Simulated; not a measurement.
RbI:
```
RbI
1.0
    0.00000     3.55232     3.55232
    3.55232     0.00000     3.55232
    3.55232     3.55232     0.00000
Rb I
1 1
Direct
  0.00000   0.00000   0.00000
  0.50000   0.50000   0.50000
```

x, y and z are the axes in which the lattice vectors are written.

Task: Give the high-frequency dielectric tensor and the Born effective charge tensors of the independent atoms from DFPT, plane-wave PAW LDA.

Result: 
ε∞:
```
3.04  0.00  0.00
0.00  3.04  0.00
0.00  0.00  3.04
```
Z* of atom 1 (Rb), rows: field, columns: displacement, in e:
```
1.13  0.00  0.00
0.00  1.13  0.00
0.00  0.00  1.13
```
Z* of atom 2 (I), rows: field, columns: displacement, in e:
```
-1.13   0.00   0.00
 0.00  -1.13   0.00
 0.00   0.00  -1.13
```

Space group Fm-3m (rock salt). Symmetry was held in the LDA relaxation. Spin–orbit coupling is left out wherever it is not named.

Potentials: the later of the program's two PAW sets.
